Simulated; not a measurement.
## In$_{3}$SbPt$_{2}$: course of a relaxation

The calculation used DFT PBE, scalar-relativistic, plane waves, PAW. Settings: 420 eV cutoff, 8×8×6 k-mesh, Gaussian smearing of 0.10 eV, no spin polarisation.

What was changed: 1 of 4 In sites taken by Sb, cell and atoms relaxed.

Spin–orbit coupling is left out, which can shift energies with elements as heavy as these.

Input:

```yaml
crystal:
  lattice:
    - [3.2591311378, 3.2591311378, 0.0]
    - [-3.2591311378, 3.2591311378, 0.0]
    - [0.0, 0.0, 6.5182622757]
  atoms:
    - { symbol: In, position: [0.5, 0.0, 0.25] }
    - { symbol: In, position: [0.0, 0.5, 0.75] }
    - { symbol: In, position: [0.5, 0.0, 0.75] }
    - { symbol: Sb, position: [1.0, 0.5, 0.25] }
    - { symbol: Pt, position: [0.0, 1.0, 0.0] }
    - { symbol: Pt, position: [0.5, 0.5, 0.5] }
basis:
  ecutwfc: 420
kpoints:
  mp_grid: { grid: [8, 8, 6] }
hamiltonian:
  xc: pbe
scf:
  occupations: { method: gaussian, width: 0.1 }
output:
  forces: true
  stress: true
  eigenvalues: true
relax:
  adjacent_minimum: "off"
  f_tol: 0.015
  max_steps: 60
  cell: { stress_tol: 0.15 }
```

F is the free energy. Steps run on the plane waves of an earlier cell, but the last one, and at times one on the way, on a freshly chosen basis, so a repeated geometry can differ a little in energy.

Steps:

| step | F − F(1) (eV) | largest force component (eV/Å) | V (Å³/atom) | P (GPa) |
| --- | --- | --- | --- | --- |
| 1 | 0.0000 | 0.103 | 23.079 | -0.46 |
| 2 | -0.0012 | 0.048 | 22.805 | 0.63 |
| 3 | -0.0029 | 0.003 | 22.961 | -0.01 |
| 4 | -0.0027 | 0.003 | 22.961 | -0.01 |

Relaxed structure:

```xyz
6
Lattice="3.2509 3.2509 0.0000 -3.2509 3.2509 0.0000 0.0000 0.0000 6.5180" Properties=species:S:1:pos:R:3 pbc="T T T"
In    1.6254    1.6254    1.6295
In   -1.6254    1.6254    4.8885
In    1.6254    1.6254    4.8885
Sb    1.6254    4.8763    1.6295
Pt   -3.2509    3.2509    0.0143
Pt    0.0000    3.2509    3.2447
```

It takes space group P-4m2 (No. 115, tetragonal). The conventional cell has a = 4.597 Å, b = 4.597 Å, c = 6.518 Å, α = 90.00°, β = 90.00°, γ = 90.00°. In (site symmetry -4m2) is surrounded by 4 Pt at 2.81 Å. In (site symmetry -4m2) is surrounded by 4 Pt at 2.83 Å. In (site symmetry -4m2) is surrounded by 4 Pt at 2.83 Å. Sb (site symmetry -4m2) is surrounded by 4 Pt at 2.81 Å. Around Pt (site symmetry 2mm) lie 6 In at 2.81 to 2.83 Å and 2 Sb at 2.81 Å.

The run converged. The run took roughly 100 core-seconds.